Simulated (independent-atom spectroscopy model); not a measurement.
CaB₄O₇: microprobe k-ratios

Material: CaB₄O₇, density 3.369 g/cm³ (from a DFT-relaxed cell). k-ratios are calculated against notional pure-element standards by Monte Carlo with 8000 tracks; absorption is included, secondary fluorescence is not, and H to Be give no line. Absorption of lines under 1 keV comes from tables that are poor there, so their k-ratios are uncertain by tens of per cent; lines near an edge of the matrix are ill-defined too.

Input settings:

```yaml
task: "epma"
elements: ["Ca", "B", "O"]
counts: [1, 4, 7]
density: 3.369   # g/cm^3
beam_energy: 10.0   # keV
take_off_angle: 40   # deg
```

Beam 10 keV at normal incidence, take-off angle 40°.

```
 line  mass share (%)  k-ratio  k / mass fraction  escaping fraction  mean depth (nm)
Ca Kα            20.5    0.181               0.88               0.99              210
 B Kα            22.1    0.100               0.45               0.22              310
 O Kα            57.3    0.295               0.51               0.41              300
```

Run: 0.43 s of CPU time on 1 thread of Intel(R) Xeon(R) Processor @ 2.60GHz (shared host), peak memory 0.87 GiB. The time includes the standards where they had not yet been cached.
